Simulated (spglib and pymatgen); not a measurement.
Space group Pm-3m (No. 221); a = b = c = 3.8502 Å, α = β = γ = 90.00°

```tsv
atom	site	symmetry	x	y	z
Fe	3c	4/mm.m	0.0000	0.5000	0.5000
Pd	1a	m-3m	0.0000	0.0000	0.0000
N	1b	m-3m	0.5000	0.5000	0.5000
```

Problem. Expand the sites to the full conventional cell.

Solution. 5 atoms, in fractional coordinates:

| atom | x | y | z |
|---|---|---|---|
| Fe | 0.0000 | 0.5000 | 0.5000 |
| Fe | 0.5000 | 0.0000 | 0.5000 |
| Fe | 0.5000 | 0.5000 | 0.0000 |
| Pd | 0.0000 | 0.0000 | 0.0000 |
| N | 0.5000 | 0.5000 | 0.5000 |

Coordinates from mp-16334 of the Materials Project (computed, not measured). Worked out with spglib and pymatgen to 0.01 Å.
